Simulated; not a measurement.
KNbO3 (P4mm) was relaxed and computed twice (plane waves, PAW), once with HSE06 and once with PBE.

|  | run 1 | run 2 |
|---|---|---|
| cell | a = b = 3.954 Å, c = 4.150 Å, α = β = γ = 90.00° | a = b = 3.993 Å, c = 4.221 Å, α = β = γ = 90.00° |
| gap (eV) | 2.96 | 1.59 |

Problem. Which run used which functional?

Solution. Run 1 is HSE06, run 2 is PBE.

Not the usual ambient phase: KNbO3, P4mm (Nb on 1b, K on 1a, O on 1b, O on 2c). All cells were relaxed under the symmetry of their starts (and spin orders); stability against distortions was not tested throughout. Rows with no word on spin ran without spin polarisation. Spin–orbit coupling is left out wherever it is not named.

Potentials: the later of the program's two PAW sets.

The program is a plane-wave DFT code.
